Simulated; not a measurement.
Cu$_{3}$Pt:
```
Cu3Pt
1.0
    3.72820     0.00000     0.00000
    0.00000     3.72820     0.00000
    0.00000     0.00000     3.72820
Pt Cu
1 3
Direct
  0.00000   0.00000   0.00000
  0.00000   0.50000   0.50000
  0.50000   0.00000   0.50000
  0.50000   0.50000   0.00000
```

Relaxed with PBE. Special points in fractions of this cell's reciprocal vectors: Γ (0.000, 0.000, 0.000); X (0.000, 0.500, 0.000); M (0.500, 0.500, 0.000); R (0.500, 0.500, 0.500).

### Question
List the band energies nearest the Fermi level at these points for plane-wave PAW PBE.

### Answer
In eV from the Fermi level; about four levels below and three above (degenerate sets whole), none deeper than 8.9 eV; … stands for higher levels left out; points with the same levels are listed once.

| k | below | above |
|---|---|---|
| Γ | -0.63 -0.63 -0.09 -0.09 -0.09 | 1.89 1.89 1.89 |
| X | -1.42 -1.14 -1.04 -0.13 | 6.62 6.62 7.49 7.49 |
| M | -1.44 -1.44 -0.03 -0.03 | 0.82 1.75 9.04 |
| R | -0.48 -0.48 -0.34 -0.34 -0.34 | 3.71 … |

Space group Pm-3m (Cu3Au type). The workflow started from an entry of the Crystallography Open Database (COD). Whether it is the stable phase at ambient conditions was not checked. The cell was relaxed with PBE under the symmetry of its start; whether a distortion lowers the energy is not shown. No spin polarisation was allowed. Spin–orbit coupling is left out wherever it is not named.

Potentials: the later of the program's two PAW sets.
